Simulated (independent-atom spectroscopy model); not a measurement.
Model calculation of the specular X-ray reflectivity by Parratt recursion with Névot-Croce roughness and Henke factors; no beam divergence or background; θ is the grazing angle of incidence, not 2θ. Photon energy 8047.8 eV (λ = 1.5406 Å).

Q: A film of Al₂O₃ lies on GaN (density 6.15 g/cm³, roughness 0.76 nm). What thickness, density and surface roughness give this curve?

(θ (°), log₁₀ R): (0.090, 0.00), (0.130, -0.01), (0.170, -0.01), (0.210, -0.01), (0.250, -0.02), (0.290, -0.17), (0.330, -0.13), (0.370, -1.46), (0.410, -1.77), (0.450, -1.45), (0.490, -1.81), (0.530, -3.03), (0.570, -2.46), (0.610, -2.17), (0.650, -2.41), (0.690, -3.18), (0.730, -3.17), (0.770, -2.74), (0.810, -2.79), (0.850, -3.26), (0.890, -3.75), (0.930, -3.28), (0.970, -3.15), (1.010, -3.39), (1.050, -3.91), (1.090, -3.81), (1.130, -3.54), (1.170, -3.58), (1.210, -3.91), (1.250, -4.19), (1.290, -3.95), (1.330, -3.84), (1.370, -3.99), (1.410, -4.30), (1.450, -4.33), (1.490, -4.16), (1.530, -4.16), (1.570, -4.35), (1.610, -4.54), (1.650, -4.47), (1.690, -4.39), (1.730, -4.46), (1.770, -4.63), (1.810, -4.70), (1.850, -4.64), (1.890, -4.63), (1.930, -4.72), (1.970, -4.84), (2.010, -4.86), (2.050, -4.83)

A: The curve was made with thickness 23.6 nm, density 3.39 g/cm³ and roughness 0.18 nm. In a fit the fringe spacing fixes the thickness, the fringe contrast the density (the film is lighter than the substrate, whose critical angle can dominate), and the decay at high angle the roughness. Three successive clear minima on this grid, from 1.61° to 2.01°, give λ/(2Δsin θ) ≈ 22 nm without a refraction correction.
